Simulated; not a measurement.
## Property card for LaWN3

LaWN$_{3}$:
```yaml
crystal:
  lattice:
    - [5.79482, 0.00000, 0.00000]
    - [0.00000, 3.85736, 0.00000]
    - [-2.58150, 0.00000, 7.46564]
  atoms:
    - { symbol: La, position: [0.24706, 0.25000, 0.18508] }
    - { symbol: La, position: [0.75294, 0.75000, 0.81492] }
    - { symbol: W, position: [0.14019, 0.25000, 0.66814] }
    - { symbol: W, position: [0.85981, 0.75000, 0.33186] }
    - { symbol: N, position: [0.03508, 0.25000, 0.86597] }
    - { symbol: N, position: [0.96492, 0.75000, 0.13403] }
    - { symbol: N, position: [0.97503, 0.25000, 0.38982] }
    - { symbol: N, position: [0.02497, 0.75000, 0.61018] }
    - { symbol: N, position: [0.46739, 0.25000, 0.74133] }
    - { symbol: N, position: [0.53261, 0.75000, 0.25867] }
```

Space group P2_1/m (No. 11); conventional cell a = 5.795 Å, b = 3.857 Å, c = 7.899 Å, α = γ = 90.00°, β = 109.07°.

Method: PBEsol in a plane-wave PAW code. Geometry: relaxed at this level of theory. Other levels are named where they apply.

Cell and energy:

| Item | Value |
|---|---|
| Volume per atom | 16.69 Å³ |
| Density | 7.26 g/cm³ |
| Formation energy from the elements (no fitted shifts) | -1.05 eV/atom |

Electronic structure:

| Quantity | Value |
|---|---|
| Band gap | 1.70 eV (direct) |
| Valence-band maximum | at Γ |
| Conduction-band minimum | at Γ |
| Electron effective mass | 0.79, 0.89, 1.6 mₑ (principal values) |
| Electron effective mass with spin–orbit coupling | 0.81, 0.90, 1.7 mₑ (principal values) |
| Hole effective mass | 0.84, 1.8, 2.4 mₑ (principal values) |
| Hole effective mass with spin–orbit coupling | 0.85, 1.8, 2.4 mₑ (principal values) |
| HSE06 gap on the PBEsol cell | 2.74 eV |
| Gap with spin–orbit coupling | 1.71 eV |

Mechanics:

| Quantity | Result |
|---|---|
| Elastic constants (relaxed ions, GPa) | C11 = 179, C22 = 262, C33 = 146, C12 = 114, C13 = 82.5, C23 = 111, C44 = 72.0, C55 = 25.8, C66 = 68.2, C15 = 15.4, C25 = 5.5, C35 = -1.1, C46 = -6.9 |
| Mechanical stability | stable (all eigenvalues of C positive) |
| Hill bulk and shear moduli | 126 and 47.0 GPa |
| Young's modulus | 125 GPa |
| Poisson's ratio | 0.33 |
| Debye temperature from the elastic constants | 333 K |

Dielectric response:

| Property | Result |
|---|---|
| Electronic dielectric constant ε∞ (DFPT) | 7.03 (xx), 7.62 (yy), 6.90 (zz) |
| Static dielectric constant ε0 (ions relaxed, cell fixed) | 16.2 (xx), 25.1 (yy), 18.5 (zz) |
| Born charges (a third of the trace) | La +4.46, W +5.09, N -3.52 to -2.70 e |

Phonons:

| Property | Value |
|---|---|
| Highest zone-centre frequency (without LO–TO term) | 117.2 meV |
| Zone-centre stability | no imaginary mode at Γ |
| Dynamical stability on the path | stable (no imaginary branch) |
| Zero-point energy | 68.0 meV/atom |
| Vibrational entropy at 300 K | 22.3 J/(K·mol of atoms) |

The first step of the workflow began from a Materials Project structure, measured or hypothetical; the Crystallography Open Database copy checked does not list it. Whether it is the stable phase at ambient conditions was not checked. The cell was relaxed with PBEsol under the symmetry of its start. No spin polarisation was allowed. The references are the lowest solids computed at this level, not always the standard phases (solids in place of the gases). Scalar-relativistic: spin–orbit coupling is off unless named, which matters more the heavier the elements.

Potentials: the later of the program's two PAW sets.
